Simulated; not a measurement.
MoSe2:
```
MoSe2
1.0
    1.64418     0.94927     6.94422
   -1.64418     0.94927     6.94422
    0.00000    -1.89853     6.94422
Mo Se
1 2
Direct
  0.00000   0.00000   0.00000
  0.25081   0.25081   0.25081
  0.74919   0.74919   0.74919
```

Relaxed with PBE. Special points in fractions of this cell's reciprocal vectors: Γ (0.000, 0.000, 0.000); T (0.500, 0.500, 0.500); H2 (0.821, 0.179, 0.500); H0 (0.500, -0.179, 0.179); L (0.500, 0.000, 0.000); S0 (0.340, -0.340, 0.000); S2 (0.660, 0.000, 0.340); F (0.500, 0.000, 0.500).

Question: List the band energies nearest the Fermi level at these points for the unnamed program at the PBE level (PAW).

Answer: In eV from the Fermi level; about four levels below and three above (degenerate sets whole), none deeper than 8.9 eV; points with the same levels are listed once.

```csv
k,below,above
Γ,-2.07 -1.57 -0.77 -0.77,0.51 0.51 3.18 3.18
T,-3.08 -3.08 -0.77 -0.77 -0.76,0.44 0.44 3.26 3.26
H2,-5.07 -4.08 -3.59 -3.44,0.09 0.43 0.86
L,-3.45 -2.68 -2.06 -1.09,0.98 1.54 2.98
S0,-5.21 -4.00 -3.68 -3.44,0.12 0.43 0.83
F,-3.41 -2.76 -2.20 -1.22,0.98 1.36 3.24
```

Space group R-3m. A made-up cell: these elements were put on the sites of a structure type; neither database checked (COD, Materials Project) lists it. It is not the phase usual at ambient conditions (space group No. 194). Symmetry was held in the PBE relaxation; its stability against distortions is not shown here. No spin polarisation was allowed. A crystal of weakly bound layers computed without a dispersion correction: the cell and the soft elastic constants depend strongly on that. Spin–orbit coupling is left out wherever it is not named.

Potentials: the later of the program's two PAW sets.
